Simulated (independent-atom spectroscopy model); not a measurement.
# Photoelectron survey of GdAg₂

Material: GdAg₂, density 9.455 g/cm³ (from a cell in the Crystallography Open Database). Simulated without chemical shifts from Dirac-Slater cross sections, dipole angular factors and TPP-2M paths; analyser transmission is flat. The TPP-2M gap parameter is set to 0, which shortens the paths if the solid is an insulator. At this photon energy non-dipole terms are ignored and TPP-2M is extrapolated. Listed are full shells bound by more than 14 eV, with kinetic energy above 150 eV and area above 1 % of the strongest (a doublet is listed only if both partners pass the cuts on binding and kinetic energy, and then whole if its stronger partner passes 1 %); Auger lines and the 2s levels of N, O and F are left out, and shallow levels are bands in real solids.

Input settings:

```yaml
task: "xps"
elements: ["Gd", "Ag"]
counts: [1, 2]
density: 9.455   # g/cm^3
photon_energy: 2984.3   # eV
source_analyser_angle: 60   # deg
valence_electrons: 31
tpp_gap_parameter: 0.0   # eV
```

Conditions: photon energy 2984.3 eV, 60° between source and analyser.

```csv
binding energy (eV),assignment,relative intensity
20.0,Gd 5p,5.3
36.0,Gd 5s,1.9
58.3,Ag 4p3/2,14.0
63.7,Ag 4p1/2,7.5
97.0,Ag 4s,8.1
142.6,Gd 4d,39.2
271.0,Gd 4p3/2,22.7
286.0,Gd 4p1/2,11.6
368.3,Ag 3d5/2,46.9
374.0,Ag 3d3/2,32.9
378.6,Gd 4s,9.7
573.0,Ag 3p3/2,74.4
603.8,Ag 3p1/2,39.0
719.0,Ag 3s,33.9
1189.6,Gd 3d5/2,100.0
1221.9,Gd 3d3/2,70.3
1544.0,Gd 3p3/2,61.2
1688.0,Gd 3p1/2,27.7
1881.0,Gd 3s,17.9
```

Task: How do the shares of the listed intensity compare with the atomic fractions?

Result: Gd: 58.9 % of the intensity, 33.3 % of the atoms; Ag: 41.1 % of the intensity, 66.7 % of the atoms. Subshell cross sections and mean free paths differ from peak to peak.
